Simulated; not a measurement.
The relaxed structure here is a generated cell of BP: the first start was made by placing the elements on the sites of a structure type, and the end was not matched to a known phase here, so it may be hypothetical. Known forms of BP include space group No. 216.

One stationary structure of BP. Space group P2 (No. 3). Computed with r2SCAN (plane waves to 500 eV, PAW, scalar-relativistic).

```cif
data_B4P4
_chemical_formula_sum 'B4 P4'
_space_group_name_H-M_alt 'P 1'
_space_group_IT_number 1
_cell_length_a 5.08849
_cell_length_b 3.31295
_cell_length_c 5.77254
_cell_angle_alpha 90.000
_cell_angle_beta 94.991
_cell_angle_gamma 90.000
loop_
_space_group_symop_operation_xyz
  'x, y, z'
loop_
_atom_site_label
_atom_site_type_symbol
_atom_site_fract_x
_atom_site_fract_y
_atom_site_fract_z
_atom_site_occupancy
B1 B 0.00000 0.01166 0.50000 1
B2 B 0.00000 0.02070 0.00000 1
B3 B 0.53755 0.34203 0.65549 1
B4 B 0.46245 0.34203 0.34451 1
P1 P 0.18724 0.29226 0.75583 1
P2 P 0.24638 0.83744 0.27257 1
P3 P 0.75362 0.83744 0.72743 1
P4 P 0.81276 0.29226 0.24417 1
```

For BP, the volume per atom is 12.12 Å³ and the density comes out as 2.86 g/cm³. The band gap is no gap (metallic) and the density of states at the Fermi level is about 0.22 states/eV/atom (0.05 eV Fermi–Dirac broadening, 9×14×8 k-mesh). The shortest distances comes out as B–B 1.80 Å; B–P 1.93 Å; P–P 2.67 Å and the k-mesh is 9×14×8.

Band energies at high-symmetry points (eV from the Fermi level; labels of this space group; no spin-orbit coupling), from −5 eV up to 4.5 eV:

```json
[
 {"point": "Γ", "energies": "-4.07 -3.72 -2.36 -2.18 -1.71 -0.80 -0.78 0.57 1.03 2.77 3.78 4.05 4.17"},
 {"point": "Z", "energies": "-4.87 -4.32 -3.67 -3.30 -2.06 -1.93 -1.89 2.34 2.47"},
 {"point": "D", "energies": "-4.68 -3.99 -3.77 -2.27 -1.00 -0.77 2.67 3.19 3.40 3.56"},
 {"point": "B", "energies": "-3.96 -3.30 -3.03 -2.58 -2.09 -0.97 -0.92 0.75 1.08 2.12 3.25 3.37 3.86 4.11"},
 {"point": "A", "energies": "-4.57 -4.33 -3.73 -3.01 -2.87 -1.95 -0.86 -0.48 -0.44 2.06 2.75 3.35 4.06"},
 {"point": "E", "energies": "-4.97 -4.80 -3.33 -2.97 -2.86 -2.80 -2.12 -0.11 0.06 1.94 2.44 2.64 3.18 3.84 4.33"},
 {"point": "C2", "energies": "-4.82 -3.63 -2.98 -2.48 -1.49 -0.59 0.87 2.56 3.37 3.51 4.53"},
 {"point": "Y2", "energies": "-4.58 -4.19 -3.42 -2.98 -2.23 -2.16 -0.99 -0.83 -0.43 0.21 1.38 2.77 3.99 4.08 4.43"}
]
```

No spin polarisation in the result.

It was reached from a disturbed copy of a P4₂/mmc (No. 131) cell, against which it lies -0.43 eV/atom.
